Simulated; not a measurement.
A relaxation computed with an electronic-structure code, from input to last step.

```yaml
crystal:
  lattice:
    - [2.026369486, -6.2345023065, 0.0]
    - [2.026369486, 6.2345023065, 0.0]
    - [0.0, 0.0, 4.0938511571]
  atoms:
    - { symbol: Sc, position: [0.6532916696, 0.3467083304, 0.0] }
    - { symbol: Sc, position: [0.3467083304, 0.6532916696, 0.0] }
    - { symbol: Ga, position: [0.8236784174, 0.1763215826, 0.5] }
    - { symbol: Ga, position: [0.1763215826, 0.8236784174, 0.5] }
    - { symbol: Ga, position: [0.5, 0.5, 0.5] }
    - { symbol: Ga, position: [0.0, 0.0, 0.0] }
basis:
  ecutwfc: 420
kpoints:
  mp_grid: { grid: [10, 10, 10] }
hamiltonian:
  xc: pbesol
scf:
  occupations: { method: gaussian, width: 0.1 }
output:
  forces: true
  stress: true
  eigenvalues: true
  write_density: true
  write_potential: true
  elf: true
  volumetric_format: npy
relax:
  adjacent_minimum: "off"
  f_tol: 0.005
  max_steps: 80
  cell: { stress_tol: 0.05 }
```

```bash
dft run input.yaml --threads 1 --pin off --max-ram 2560MiB --backend cpu --events-out ev --progress --plain --runs-dir out
```

These are results of DFT PBEsol, scalar-relativistic, plane waves, PAW, not measurements.

Of 4 frames 3 are shown, positions in Å and forces in eV/Å; the SCF threshold varies from step to step. Steps run on the plane waves of an earlier cell, with a Pulay correction in the pressure. The basis is chosen afresh for the last frame, the zero of the energies, and at times for earlier ones too; energy and pressure step there, also at an unchanged geometry.

```xyz
6
Lattice="2.0264 -6.2345 0.0000 2.0264 6.2345 0.0000 0.0000 0.0000 4.0939" Properties=species:S:1:pos:R:3:forces:R:3 pbc="T T T" step=1 free_energy_over_end_meV_per_atom=0.03 pressure_GPa=0.00
Sc    2.0264   -1.9114    0.0000    0.0000    0.0067    0.0000
Sc    2.0264    1.9114    0.0000    0.0000   -0.0067    0.0000
Ga    2.0264   -4.0359    2.0469    0.0000   -0.0108    0.0000
Ga    2.0264    4.0359    2.0469    0.0000    0.0108    0.0000
Ga    2.0264    0.0000    2.0469    0.0000    0.0000    0.0000
Ga    0.0000    0.0000    0.0000    0.0000    0.0000    0.0000
6
Lattice="2.0226 -6.2512 0.0000 2.0226 6.2512 0.0000 0.0000 0.0000 4.0921" Properties=species:S:1:pos:R:3:forces:R:3 pbc="T T T" step=2 free_energy_over_end_meV_per_atom=0.03 pressure_GPa=-0.02
Sc    2.0226   -1.9137    0.0000    0.0000   -0.0311    0.0000
Sc    2.0226    1.9137    0.0000    0.0000    0.0311    0.0000
Ga    2.0226   -4.0481    2.0460    0.0000    0.0051    0.0000
Ga    2.0226    4.0481    2.0460    0.0000   -0.0051    0.0000
Ga    2.0226    0.0000    2.0460    0.0000    0.0000    0.0000
Ga    0.0000    0.0000    0.0000    0.0000    0.0000    0.0000
6
Lattice="2.0239 -6.2436 0.0000 2.0239 6.2436 0.0000 0.0000 0.0000 4.0926" Properties=species:S:1:pos:R:3:forces:R:3 pbc="T T T" step=4 free_energy_over_end_meV_per_atom=0.00 pressure_GPa=0.01
Sc    2.0239   -1.9137    0.0000    0.0000   -0.0038    0.0000
Sc    2.0239    1.9137    0.0000    0.0000    0.0038    0.0000
Ga    2.0239   -4.0430    2.0463    0.0000   -0.0013    0.0000
Ga    2.0239    4.0430    2.0463    0.0000    0.0013    0.0000
Ga    2.0239    0.0000    2.0463    0.0000    0.0000    0.0000
Ga    0.0000    0.0000    0.0000    0.0000    0.0000    0.0000
```

It took 4.7 min on 1 thread of Arm Neoverse V1 (shared host), peak memory 0.86 GiB.